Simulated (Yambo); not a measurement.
Absorption of SiO$_{2}$ (space group Fd-3m, No. 227) with and without the electron-hole interaction (Yambo, PBEsol bands; 8×8×8 mesh, 8 valence and 1 conduction bands, static screening with 53 bands and a 3 Ry block, scissor 2.90 eV, Tamm-Dancoff; field along x).

```json
[
 {"E (eV)": "6.30", "Im ε, BSE": "0.01", "Im ε, independent quasiparticles": "0.00"},
 {"E (eV)": "6.40", "Im ε, BSE": "0.01", "Im ε, independent quasiparticles": "0.00"},
 {"E (eV)": "6.50", "Im ε, BSE": "0.01", "Im ε, independent quasiparticles": "0.00"},
 {"E (eV)": "6.60", "Im ε, BSE": "0.01", "Im ε, independent quasiparticles": "0.00"},
 {"E (eV)": "6.70", "Im ε, BSE": "0.01", "Im ε, independent quasiparticles": "0.00"},
 {"E (eV)": "6.80", "Im ε, BSE": "0.01", "Im ε, independent quasiparticles": "0.00"},
 {"E (eV)": "6.90", "Im ε, BSE": "0.02", "Im ε, independent quasiparticles": "0.00"},
 {"E (eV)": "7.00", "Im ε, BSE": "0.02", "Im ε, independent quasiparticles": "0.00"},
 {"E (eV)": "7.10", "Im ε, BSE": "0.02", "Im ε, independent quasiparticles": "0.00"},
 {"E (eV)": "7.20", "Im ε, BSE": "0.02", "Im ε, independent quasiparticles": "0.00"},
 {"E (eV)": "7.30", "Im ε, BSE": "0.02", "Im ε, independent quasiparticles": "0.01"},
 {"E (eV)": "7.40", "Im ε, BSE": "0.03", "Im ε, independent quasiparticles": "0.01"},
 {"E (eV)": "7.50", "Im ε, BSE": "0.03", "Im ε, independent quasiparticles": "0.01"},
 {"E (eV)": "7.60", "Im ε, BSE": "0.03", "Im ε, independent quasiparticles": "0.01"},
 {"E (eV)": "7.70", "Im ε, BSE": "0.04", "Im ε, independent quasiparticles": "0.01"},
 {"E (eV)": "7.80", "Im ε, BSE": "0.04", "Im ε, independent quasiparticles": "0.01"},
 {"E (eV)": "7.90", "Im ε, BSE": "0.05", "Im ε, independent quasiparticles": "0.01"},
 {"E (eV)": "8.00", "Im ε, BSE": "0.06", "Im ε, independent quasiparticles": "0.01"},
 {"E (eV)": "8.10", "Im ε, BSE": "0.07", "Im ε, independent quasiparticles": "0.01"},
 {"E (eV)": "8.20", "Im ε, BSE": "0.09", "Im ε, independent quasiparticles": "0.01"},
 {"E (eV)": "8.30", "Im ε, BSE": "0.12", "Im ε, independent quasiparticles": "0.01"},
 {"E (eV)": "8.40", "Im ε, BSE": "0.16", "Im ε, independent quasiparticles": "0.01"},
 {"E (eV)": "8.50", "Im ε, BSE": "0.20", "Im ε, independent quasiparticles": "0.01"},
 {"E (eV)": "8.60", "Im ε, BSE": "0.28", "Im ε, independent quasiparticles": "0.01"},
 {"E (eV)": "8.70", "Im ε, BSE": "0.42", "Im ε, independent quasiparticles": "0.01"},
 {"E (eV)": "8.80", "Im ε, BSE": "0.67", "Im ε, independent quasiparticles": "0.01"},
 {"E (eV)": "8.90", "Im ε, BSE": "0.93", "Im ε, independent quasiparticles": "0.02"},
 {"E (eV)": "9.00", "Im ε, BSE": "1.29", "Im ε, independent quasiparticles": "0.02"},
 {"E (eV)": "9.10", "Im ε, BSE": "1.82", "Im ε, independent quasiparticles": "0.02"},
 {"E (eV)": "9.20", "Im ε, BSE": "2.22", "Im ε, independent quasiparticles": "0.02"},
 {"E (eV)": "9.30", "Im ε, BSE": "2.03", "Im ε, independent quasiparticles": "0.02"},
 {"E (eV)": "9.40", "Im ε, BSE": "1.25", "Im ε, independent quasiparticles": "0.03"},
 {"E (eV)": "9.50", "Im ε, BSE": "0.72", "Im ε, independent quasiparticles": "0.04"},
 {"E (eV)": "9.60", "Im ε, BSE": "0.46", "Im ε, independent quasiparticles": "0.05"},
 {"E (eV)": "9.70", "Im ε, BSE": "0.34", "Im ε, independent quasiparticles": "0.05"},
 {"E (eV)": "9.80", "Im ε, BSE": "0.30", "Im ε, independent quasiparticles": "0.05"},
 {"E (eV)": "9.90", "Im ε, BSE": "0.32", "Im ε, independent quasiparticles": "0.05"},
 {"E (eV)": "10.00", "Im ε, BSE": "0.39", "Im ε, independent quasiparticles": "0.06"},
 {"E (eV)": "10.10", "Im ε, BSE": "0.47", "Im ε, independent quasiparticles": "0.07"},
 {"E (eV)": "10.20", "Im ε, BSE": "0.44", "Im ε, independent quasiparticles": "0.09"},
 {"E (eV)": "10.30", "Im ε, BSE": "0.48", "Im ε, independent quasiparticles": "0.11"},
 {"E (eV)": "10.40", "Im ε, BSE": "0.46", "Im ε, independent quasiparticles": "0.14"},
 {"E (eV)": "10.50", "Im ε, BSE": "0.40", "Im ε, independent quasiparticles": "0.19"},
 {"E (eV)": "10.60", "Im ε, BSE": "0.38", "Im ε, independent quasiparticles": "0.25"},
 {"E (eV)": "10.70", "Im ε, BSE": "0.33", "Im ε, independent quasiparticles": "0.34"},
 {"E (eV)": "10.80", "Im ε, BSE": "0.33", "Im ε, independent quasiparticles": "0.42"},
 {"E (eV)": "10.90", "Im ε, BSE": "0.30", "Im ε, independent quasiparticles": "0.46"},
 {"E (eV)": "11.00", "Im ε, BSE": "0.29", "Im ε, independent quasiparticles": "0.47"},
 {"E (eV)": "11.10", "Im ε, BSE": "0.25", "Im ε, independent quasiparticles": "0.51"}
]
```

The scissor comes from a G0W0 run whose convergence isn't established. Broadening 0.15 eV. The band window holds all transitions up to 11.2 eV. Fine structure above the onset can come from the mesh.

Geometry of the Materials Project entry, not relaxed at this level; primitive cell a = b = c = 5.2317 Å, α = β = γ = 60.00°.

This is not the ordinary phase of the substance.
